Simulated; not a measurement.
With the unnamed program at the LDA level (PAW), LiTaO3 in the tetragonal phase (P4mm; Ta on 1b, Li on 1a, O on 1b, O on 2c) relaxes to a = 3.894 Å, c = 3.958 Å. Against the elements it lies at -2749 meV/atom, with no fitted shifts.

The Kohn–Sham gap is 2.13 eV (indirect). The valence maximum lies on the R–A line, 2 % of the way from R and the conduction minimum at Γ. Electrons at the band edge weigh 0.30, 0.30, 13 mₑ (principal values).

An equation-of-state fit gives a bulk modulus of 167 GPa. The relaxed-ion elastic constants in GPa are C11 = 371, C12 = 44.0, C13 = 110, C33 = 295, C44 = 48.5, C66 = 102. The elastic constants imply a Debye temperature near 516 K. Perturbation theory gives ε∞ = 4.56 (xx = yy), 4.43 (zz). Letting the ions move raises it to ε0 = 37.2 (xx = yy), 15.1 (zz). Born charges are Ta +7.40, Li +1.06, O -2.91 to -2.65 e. The phonon dispersion is unstable, down to 72i cm⁻¹. Without the LO–TO term the highest mode at Γ lies at 703 cm^-1.

The start of the workflow was typed in or built on a structure type; neither database checked (COD, Materials Project) lists it. It is not the phase usual at ambient conditions (space group No. 161). Symmetry was held in the LDA relaxation. The run is not spin-polarised. The references are the lowest solids computed at this level, not always the standard phases (solids in place of the gases). Scalar-relativistic: spin–orbit coupling is off unless named, which matters more the heavier the elements.

Potentials: the earlier of the program's two PAW sets. The files were generated under PBE; for other functionals the program regenerates the frozen cores, and for LDA and PBEsol the local potential too.
